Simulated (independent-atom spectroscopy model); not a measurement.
# Angle-resolved photoemission from 3.8 nm GaN on SiO₂

Calculated: angle-resolved photoelectron peak ratio of a uniform film on a substrate, with effective attenuation lengths from TPP-2M inelastic mean free paths (nominal band gaps) corrected for elastic scattering by the single-scattering albedo, Dirac-Hartree-Slater cross sections, magic-angle geometry in the dipole approximation. Angles are from the surface normal. Film GaN (5.5 g/cm³) on SiO₂ (2.2 g/cm³), photon energy 9251.7 eV, peaks Ga 2s (film) and Si 1s (substrate).

Attenuation lengths: 10.1 nm for the film peak in the film, 9.49 nm for the substrate peak in the film and 15.2 nm in the substrate.

The ratio is R = R∞·[1 − exp(−d/(L_f cos θ))]/exp(−d/(L_s cos θ)), with L_f and L_s the first two lengths and R∞ = 1.430 the ratio of the bulk signals, which holds the third.

```csv
emission angle (°),film/substrate ratio
0,0.669
10,0.682
20,0.722
30,0.800
40,0.936
45,1.04
50,1.18
55,1.38
```
